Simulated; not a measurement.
Values for one crystal, relaxed and computed with PBE in a plane-wave PAW code; other levels are named.

* **Volume per atom**: 27.46 Å³
* **Electronic character**: metallic (no gap)
* **Density of states at the Fermi level**: 0.44 states/eV per atom (mean over ±0.08 eV)
* **Pressure derivative B′**: 5.0
* **Gap with spin–orbit coupling**: none (metallic)
* **Bulk modulus (Birch–Murnaghan fit)**: 35.3 GPa

Which of these materials gives this?
A. Tl, simple cubic
B. Cr, bcc (W type)
C. Hf, bcc (W type)
D. In, body-centred tetragonal

D, In, body-centred tetragonal

Space group I4/mmm (body-centred tetragonal). The cell keeps a stress of up to 0.2 GPa. The cell was relaxed with PBE under the symmetry of its start. Spin–orbit coupling is left out wherever it is not named.

Potentials: the later of the program's two PAW sets.
